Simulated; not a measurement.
SiSe2:
```cif
data_Se4Si2
_chemical_formula_sum 'Se4 Si2'
_space_group_name_H-M_alt 'P 1'
_space_group_IT_number 1
_cell_length_a 6.42308
_cell_length_b 6.42308
_cell_length_c 6.42308
_cell_angle_alpha 124.440
_cell_angle_beta 81.309
_cell_angle_gamma 125.843
loop_
_space_group_symop_operation_xyz
  'x, y, z'
loop_
_atom_site_label
_atom_site_type_symbol
_atom_site_fract_x
_atom_site_fract_y
_atom_site_fract_z
_atom_site_occupancy
Se1 Se 0.87708 0.78663 0.66371 1
Se2 Se 0.37708 0.71337 0.09046 1
Se3 Se 0.62292 0.28663 0.90954 1
Se4 Se 0.12292 0.21337 0.33629 1
Si1 Si 0.75000 0.75000 0.00000 1
Si2 Si 0.25000 0.25000 0.00000 1
```

Relaxed with r²SCAN+D4.

Question: Which orbitals make up the states near the band edges in DFT-r²SCAN+D4 with PAW potentials?

Answer: Top 1 eV of the valence band: Se 4p 96 %. Bottom 1 eV of the conduction band: Se 4p 45 %, Si 3s 33 %, Si 3p 14 %, outside the projected shells 7 %. Projections are on Löwdin-orthogonalised atomic valence shells; empty p or d shells of many metals are not among them.

Question: Tabulate the density of states.

Answer: States/eV per cell of 6 atoms, in 0.25 eV bins, energy from the valence-band maximum.

| E (eV) | total | Se 4p | Si 3p | Si 3s |
|---|---|---|---|---|
| -7.85 | 2.22 | 0.91 | 0.00 | 1.25 |
| -7.60 | 1.68 | 0.68 | 0.00 | 0.86 |
| -7.35 | 1.41 | 0.57 | 0.00 | 0.63 |
| -7.10 | 1.45 | 0.58 | 0.00 | 0.56 |
| -6.85 | 1.51 | 0.61 | 0.01 | 0.49 |
| -6.60 | 3.63 | 1.57 | 0.03 | 0.90 |
| -6.35 | 3.81 | 1.68 | 0.02 | 0.79 |
| -6.10 | 0.29 | 0.12 | 0.00 | 0.06 |
| -5.85 | 0.00 | 0.00 | 0.00 | 0.00 |
| -5.60 | 0.00 | 0.00 | 0.00 | 0.00 |
| -5.35 | 0.00 | 0.00 | 0.00 | 0.00 |
| -5.10 | 0.63 | 0.35 | 0.18 | 0.00 |
| -4.85 | 3.69 | 2.15 | 1.06 | 0.04 |
| -4.60 | 4.84 | 2.83 | 1.75 | 0.05 |
| -4.35 | 3.48 | 2.01 | 1.33 | 0.03 |
| -4.10 | 5.40 | 3.19 | 1.93 | 0.05 |
| -3.85 | 4.13 | 2.52 | 1.41 | 0.05 |
| -3.60 | 1.84 | 1.14 | 0.63 | 0.02 |
| -3.35 | 1.33 | 0.91 | 0.31 | 0.05 |
| -3.10 | 1.75 | 1.24 | 0.37 | 0.04 |
| -2.85 | 3.23 | 2.40 | 0.59 | 0.04 |
| -2.60 | 3.59 | 2.80 | 0.55 | 0.02 |
| -2.35 | 6.61 | 5.37 | 0.82 | 0.02 |
| -2.10 | 7.09 | 5.86 | 0.81 | 0.04 |
| -1.85 | 3.07 | 2.67 | 0.27 | 0.01 |
| -1.60 | 3.37 | 3.01 | 0.22 | 0.01 |
| -1.35 | 4.08 | 3.77 | 0.15 | 0.01 |
| -1.10 | 5.77 | 5.43 | 0.13 | 0.02 |
| -0.85 | 7.65 | 7.31 | 0.09 | 0.01 |
| -0.60 | 4.50 | 4.33 | 0.04 | 0.01 |
| -0.35 | 2.53 | 2.48 | 0.01 | 0.00 |
| -0.10 | 1.42 | 1.41 | 0.00 | 0.00 |
| 0.15 | 0.00 | 0.00 | 0.00 | 0.00 |
| 0.40 | 0.00 | 0.00 | 0.00 | 0.00 |
| 0.65 | 0.00 | 0.00 | 0.00 | 0.00 |
| 0.90 | 0.00 | 0.00 | 0.00 | 0.00 |
| 1.15 | 0.00 | 0.00 | 0.00 | 0.00 |
| 1.40 | 0.00 | 0.00 | 0.00 | 0.00 |
| 1.65 | 0.00 | 0.00 | 0.00 | 0.00 |
| 1.90 | 0.00 | 0.00 | 0.00 | 0.00 |
| 2.15 | 0.14 | 0.08 | 0.01 | 0.05 |
| 2.40 | 0.64 | 0.31 | 0.07 | 0.21 |
| 2.65 | 2.03 | 0.92 | 0.29 | 0.66 |
| 2.90 | 3.82 | 1.67 | 0.56 | 1.26 |
| 3.15 | 2.69 | 1.18 | 0.40 | 0.86 |
| 3.40 | 1.89 | 0.77 | 0.35 | 0.54 |
| 3.65 | 1.81 | 0.59 | 0.51 | 0.40 |
| 3.90 | 2.28 | 0.70 | 0.65 | 0.42 |
| 4.15 | 3.64 | 1.02 | 1.27 | 0.47 |
| 4.40 | 6.22 | 1.45 | 2.98 | 0.31 |
| 4.65 | 5.19 | 1.31 | 2.44 | 0.18 |
| 4.90 | 2.36 | 0.69 | 0.89 | 0.13 |
| 5.15 | 2.73 | 0.85 | 0.93 | 0.10 |
| 5.40 | 4.51 | 1.41 | 1.69 | 0.13 |
| 5.65 | 5.48 | 1.57 | 2.22 | 0.13 |
| 5.90 | 8.27 | 2.55 | 3.44 | 0.19 |
| 6.15 | 6.31 | 1.95 | 2.41 | 0.17 |
| 6.40 | 3.67 | 1.07 | 1.53 | 0.10 |
| 6.65 | 0.87 | 0.19 | 0.34 | 0.01 |
| 6.90 | 1.42 | 0.22 | 0.33 | 0.02 |

Space group Ibam. The cell was relaxed with r²SCAN+D4 under the symmetry of its start; of distortions, only those at the zone centre were tested. Spin–orbit coupling is left out wherever it is not named.

Potentials: the later of the program's two PAW sets.
